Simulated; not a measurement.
# AlO₂ and its competing phases

These are results of DFT PBE, scalar-relativistic, plane waves, PAW, not measurements. Settings: cutoff 420 eV, Γ-centred meshes spaced at most about 0.3 Å⁻¹, and about 0.25 Å⁻¹ or finer for metals (2π included), Gaussian smearing. Spin is collinear in cells that carry moments; the others ran without spin or lost their moments.

The zero of energy is the elements' standard structures at the same level (O₂ as a molecule); no fitted shifts are applied.

All energies are static (0 K, no zero-point motion). The magnetic state reached may not be the lowest.

The competitors are the elements and 4 reference phases of this chemical system (from databases or known types: Al11O18, Al2O, Al2O3, AlO2), relaxed at the same level; some compounds that the Crystallography Open Database lists (AlO) aren't among them, so the margin is a lower bound.

The candidate was reached from: random cell.

```
CELL_PARAMETERS angstrom
3.54582 0.00000 0.00000
0.00000 1.74602 2.55661
0.00000 -1.74602 2.55661
ATOMIC_POSITIONS crystal
Al 0.00000 0.00020 0.00020
O 0.00000 0.63983 0.63983
O 0.50000 0.08217 0.08217
```

Task: Into what would it decompose?

Result: Its formation energy is -2.001 eV/atom. The lowest competing mixture at this composition is this:

| phase | space group | source | share of atoms | ΔE_f (eV/atom) |
| --- | --- | --- | --- | --- |
| O₂ gas | - | element | 0.1667 | 0.000 |
| Al2O3 | R-3c (No. 167) | Materials Project | 0.8333 | -2.978 |

The mixture lies at -2.482 eV/atom, and the candidate lies at least 0.48 eV/atom above it. The candidate matches no cell in the subsets of the Crystallography Open Database and the Materials Project at hand. Such a cell could exist only far from equilibrium. The Crystallography Open Database lists this formula in another space group (No. 62). It carries parallel moments up to 0.4 μB.
